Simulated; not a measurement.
Given:

Ti2N:
```
CELL_PARAMETERS angstrom
      4.90221     0.00000     0.00000
      0.00000     4.90221     0.00000
      0.00000     0.00000     3.00341
ATOMIC_POSITIONS crystal
  Ti 0.79714 0.20286 0.50000
  Ti 0.20286 0.79714 0.50000
  Ti 0.29714 0.29714 0.00000
  Ti 0.70286 0.70286 0.00000
  N  0.50000 0.50000 0.50000
  N  0.00000 0.00000 0.00000
```

This is the PBEsol-relaxed structure. Tensor components refer to the Cartesian frame of this cell.

Problem. All from the unnamed program at the PBEsol level (PAW), unless another level is named. Estimate the Debye temperature from the elastic constants.

Solution. 723 K.

Problem. And the elastic constants (relaxed ions, GPa)?

Solution. C11 = 323, C12 = 206, C13 = 115, C33 = 456, C44 = 149, C66 = 164.

Problem. What about the highest zone-centre frequency?

Solution. 655 cm⁻¹.

Space group P4_2/mnm (anti-rutile). The workflow started from a Materials Project entry (that database holds measured and hypothetical structures alike); the Crystallography Open Database files this formula in space group No. 136, but the cells were not matched. Its standing as an ambient phase is unchecked. The PBEsol relaxation kept the symmetry of its start; of distortions, only those at the zone centre were tested. No spin polarisation was allowed. As this level gives no gap, shear constants depend on the k-mesh and smearing (Fermi–Dirac, 0.1 eV here). As this level gives no gap, phonon frequencies hold no LO–TO term and depend on the k-mesh and smearing (Fermi–Dirac, 0.1 eV here).

Potentials: the later of the program's two PAW sets.
